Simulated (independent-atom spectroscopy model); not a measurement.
Calculated for a thin film: kinematic factor at the mean atomic weight, Rutherford cross section in the laboratory frame with L'Ecuyer screening, area = atoms × cross section. Energy loss, isotope splitting and nuclear resonances are left out, resolution is ideal, and atoms about as light as the ion give no peak. Conditions: 2.3 MeV ⁴He ions, scattering angle 150°.

Q: Which composition gives this spectrum?

```
energy (keV)  relative intensity
        1682                20.9
        2014               100.0
```

In this model the signal per atom, relative to the largest, is 0.209 for the peak at 1682, 1.00 for the peak at 2014.

A. TiCd
B. Ti₂Cd
C. TiCd₃
D. Ti₃Cd

A: A. Assignments: 1682 Ti, 2014 Cd. Intensity over signal per atom gives Ti 20.9/0.209 ≈ 100, Cd 100.0/1.00 ≈ 100, in the ratio 1 : 1.
